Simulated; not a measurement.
**Os, one structure, two calculations**

Cell: a structure deposited in the COD, whose atoms a relaxation with PBE at fixed cell left in place.

```
Os
1.0
     2.73410    0.00000    0.00000
    -1.36705    2.36780    0.00000
     0.00000    0.00000    4.31970
Os
2
Direct
  0.33333 0.66667 0.25000
  0.66667 0.33333 0.75000
```

Atom numbers follow the list; atoms alike are taken as one site, whose name carries the number of the first.

First run. Computed with an electronic-structure code: DFT, PBE, plane waves and PAW, scalar-relativistic, 420 eV cutoff, Γ-centred 14×14×8 k-points, Fermi–Dirac smearing 0.05 eV.

| site | atom | V_zz (10²¹ V/m²) | η |
| --- | --- | --- | --- |
| Os | 1 | -5.64 | 0.00 |

Second run. The same atoms and settings, except that the functional is r2SCAN and the cutoff is 500 eV.

**Question.** What does the second run give?

**Answer.** 

```
site  atom   V_zz     η  change of V_zz
  Os     1  -5.54  0.00           +0.10
```

The largest change of V_zz is on Os, from -5.64 to -5.54.

With no gap above 0.1 eV, as in a metal, the gradients can converge slowly in k. Spin–orbit coupling is left out, which by the program's warning shifts gradients at and beside heavy atoms such as Os by some per cent, and by up to a factor of two.
For the first run: At this cell the PBE pressure is 9 GPa, so with PBE the cell would grow if it were relaxed.

Cost: of two timed runs behind this (inputs of 2 atoms), the shorter took 9.8 s of wall time and the longer 20 s, on one thread of Arm Neoverse N1. Launch command: `dft run input.yaml --threads 1 --pin off --max-ram 3072MiB --backend cpu --events-out ev --progress --plain --runs-dir out`. The hosts were shared, so the times are rough. The program was a development build.
